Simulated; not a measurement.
Task: Monolayer Ti3C2Te2 (P-3m1 in the vacuum cell, 7 atoms; Ti bonded to six C or Te atoms, C with 6 neighbours (octahedral), Te with 3 neighbours (trigonal pyramidal)) is relaxed with the unnamed program at the r²SCAN+D4 level (PAW). What in-plane lattice and thickness result?

Result: a = 3.229 Å; 8.85 Å between the outermost nuclei.

Electronic character: metallic. Work function: 4.30 eV.

The layer was typed in or built on a layer type; whether it exists free-standing was not checked. The r²SCAN+D4 relaxation kept the symmetry of its start; whether a distortion lowers the energy is not shown. The run is not spin-polarised. Scalar-relativistic: spin–orbit coupling is off unless named, which matters more the heavier the elements.

Potentials: the later of the program's two PAW sets.
